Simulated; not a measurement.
Relaxed-ion elastic tensor of BW (rock salt, Fm-3m) in GPa (Voigt order), DFT-PBEsol with PAW potentials; density 14.81 g/cm³, 10.91 Å³ per atom.

```json
[
 {"": "1", "1": "710", "2": "127", "3": "127", "4": "0.0", "5": "0.0", "6": "0.0"},
 {"": "2", "1": "127", "2": "710", "3": "127", "4": "0.0", "5": "0.0", "6": "0.0"},
 {"": "3", "1": "127", "2": "127", "3": "710", "4": "0.0", "5": "0.0", "6": "0.0"},
 {"": "4", "1": "0.0", "2": "0.0", "3": "0.0", "4": "134", "5": "0.0", "6": "0.0"},
 {"": "5", "1": "0.0", "2": "0.0", "3": "0.0", "4": "0.0", "5": "134", "6": "0.0"},
 {"": "6", "1": "0.0", "2": "0.0", "3": "0.0", "4": "0.0", "5": "0.0", "6": "134"}
]
```

Is the crystal mechanically stable?

Yes: the smallest eigenvalue of C is 134 GPa.

Work out the Voigt, Reuss and Hill averages.

K_V = 321, K_R = 321, K_H = 321; G_V = 197, G_R = 171, G_H = 184 GPa.

Give Young's modulus, Poisson's ratio, Pugh's ratio and the universal anisotropy index.

E = 9KG/(3K + G) = 464 GPa; ν = 0.26; K/G = 1.74 (near the Pugh limit of 1.75, no verdict); A_U = 5G_V/G_R + K_V/K_R − 6 = 0.75.

Estimate the sound speeds and the Debye temperature.

v_l = √((K + 4G/3)/ρ) = 6190 m/s, v_t = √(G/ρ) = 3530 m/s, mean 3920 m/s; Θ = (h/k)(3n/4πV)^(1/3) v_m = 526 K.

Give the Zener ratio and Young's modulus along [100], [110] and [111].

A = 2C44/(C11 − C12) = 0.46; 1/E = S11 − 2(S11 − S12 − S44/2)Γ with Γ = 0, 1/4, 1/3 gives 671, 401, 354 GPa.

Solve the Christoffel equation for the three sound speeds along [100], [110], [111].

Eigenvalues of C_ijkl n_j n_l equal ρv². In km/s, slowest first: [100] 3.01, 3.01, 6.92; [110] 3.01, 4.44, 6.11; [111] 4.02, 4.02, 5.81.

The start of the workflow was typed in or built on a structure type; neither database checked (COD, Materials Project) lists it. COD files the formula under space group No. 141, so this cell is another polymorph or a model. Whether it is the stable phase at ambient conditions was not checked. Symmetry was held in the PBEsol relaxation; of distortions, only those at the zone centre were tested. No spin polarisation was allowed. The volume moved by -19 % from the start of the relaxation. As this level gives no gap, shear constants depend on the k-mesh and smearing (Fermi–Dirac, 0.1 eV here). Scalar-relativistic: spin–orbit coupling is off unless named, which matters more the heavier the elements.

Potentials: the earlier of the program's two PAW sets. The files were generated under PBE; for other functionals the program regenerates the frozen cores, and for LDA and PBEsol the local potential too.
